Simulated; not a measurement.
hypothetical Ta (diamond)

Space group Fd-3m, origin choice 1 (No. 227); a = b = c = 6.1039 Å, α = β = γ = 90.00°

```csv
atom,site,symmetry,x,y,z
Ta,8a,-43m,0.0000,0.0000,0.0000
```
(The calculation used a cell of 2 atoms; values per cell refer to that cell.)

Two coordinates are scanned: the volume, and the ratio of the stretch along z (the conventional c axis) to the stretch across it. Atoms keep their fractional coordinates.

Method: PBE (plane waves to 420 eV, PAW, scalar-relativistic). k mesh 13×13×13 (Γ-centred), Fermi-Dirac smearing 0.05 eV. The energy includes the smearing's −TS. Stress and pressure are positive under compression. With partly filled bands, the response to shear is sensitive to the k mesh, so small differences along c/a are uncertain. Spin-orbit coupling is left out, though Ta is heavy. Ta is run without spin polarisation. Ta was placed on the diamond prototype; in this space group it isn't among the measured cells at hand, so it is a hypothetical phase, unless it forms under other conditions; the measured ambient cells at hand have space group No. 229. Ta was relaxed with its symmetry unable to fall. ΔE is measured from the relaxed starting cell.

ΔE (eV/atom), with V/V₀ across and (c/a)/(c/a)₀ down:

```csv
(c/a)/(c/a)₀ \ V/V₀,0.920,0.960,1.000,1.040,1.080
0.880,-0.062,-0.085,-0.085,-0.066,-0.030
0.940,0.019,-0.013,-0.021,-0.009,0.019
1.000,0.045,0.011,0.000,0.009,0.036
1.060,0.021,-0.010,-0.019,-0.007,0.022
1.120,-0.042,-0.067,-0.069,-0.051,-0.017
```

σzz (GPa), with V/V₀ across and (c/a)/(c/a)₀ down:

```tsv
(c/a)/(c/a)₀ \ V/V₀	0.920	0.960	1.000	1.040	1.080
0.880	-4.5	-6.7	-8.4	-9.8	-11.0
0.940	1.2	-1.7	-4.1	-6.1	-7.8
1.000	6.7	3.1	0.0	-2.6	-4.8
1.060	11.2	6.9	3.2	0.1	-2.5
1.120	14.6	9.7	5.5	2.0	-1.0
```

Derived quantities:

Lowest place on the grid, met at several equal points: V/V₀ = 0.960, (c/a)/(c/a)₀ = 0.880; V/V₀ = 1.000, (c/a)/(c/a)₀ = 0.880 (-85 meV/atom). Highest place on the grid: V/V₀ = 0.920, (c/a)/(c/a)₀ = 1.000 (45 meV/atom).

(Under strain, the slope of the energy per volume gives the stress and its curvature an elastic modulus.)
